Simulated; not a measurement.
Data:

ZnO:
```cif
data_O2Zn2
_chemical_formula_sum 'Zn2 O2'
_space_group_name_H-M_alt 'P 1'
_space_group_IT_number 1
_cell_length_a 2.97688
_cell_length_b 2.97688
_cell_length_c 5.12554
_cell_angle_alpha 90.000
_cell_angle_beta 90.000
_cell_angle_gamma 120.000
loop_
_space_group_symop_operation_xyz
  'x, y, z'
loop_
_atom_site_label
_atom_site_type_symbol
_atom_site_fract_x
_atom_site_fract_y
_atom_site_fract_z
_atom_site_occupancy
Zn1 Zn 0.00000 0.00000 0.00000 1
Zn2 Zn 0.00000 0.00000 0.50000 1
O1 O 0.33333 0.66667 0.25000 1
O2 O 0.66667 0.33333 0.75000 1
```

This is the r²SCAN-relaxed structure.

**Question.** All from the unnamed program at the r²SCAN level (PAW), unless another level is named. Estimate the Bader charges.

**Answer.** Zn +1.31, O -1.31 e.

Space group P6_3/mmc (NiAs type). The start of the workflow was typed in or built on a structure type; the Crystallography Open Database copy checked does not list it. It is not the phase usual at ambient conditions (space group No. 186). The cell was relaxed with r²SCAN under the symmetry of its start; its stability against distortions is not shown here.

Potentials: the later of the program's two PAW sets.
